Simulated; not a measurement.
CrS₃Si:
```yaml
crystal:
  lattice:
    - [5.89454, 0.00000, 0.00000]
    - [-2.94727, 5.10482, 0.00000]
    - [0.00000, 0.00000, 33.00000]
  atoms:
    - { symbol: Si, position: [0.00000, 0.00000, 0.53355] }
    - { symbol: Si, position: [0.00000, 0.00000, 0.46645] }
    - { symbol: Cr, position: [0.33333, 0.66667, 0.50000] }
    - { symbol: S, position: [0.35749, 0.35749, 0.45274] }
    - { symbol: S, position: [0.00000, 0.64251, 0.45274] }
    - { symbol: S, position: [0.64251, 0.00000, 0.45274] }
    - { symbol: Cr, position: [0.66667, 0.33333, 0.50000] }
    - { symbol: S, position: [0.64251, 0.64251, 0.54726] }
    - { symbol: S, position: [0.00000, 0.35749, 0.54726] }
    - { symbol: S, position: [0.35749, 0.00000, 0.54726] }
```
The run is spin-polarised.
Free-standing layer in the xy plane with vacuum along z and no interaction between images.

Relaxed with PBE.

Problem. All from plane-wave PAW PBE, unless another level is named. Give the magnetic order.

Solution. antiferromagnetic.

Space group P-31m (CrSiTe3-type). The layer was typed in or built on a layer type; whether it exists free-standing was not checked. The cell was relaxed with PBE under the symmetry of its start, as lowered by the spin order; its stability against distortions is not shown here. The final state is antiferromagnetic, chosen from 4 collinear starts compared on coarse meshes (ties went to the first, and starts can fall back to one state), not a proven ground state. No Hubbard U is applied.

Potentials: the later of the program's two PAW sets.
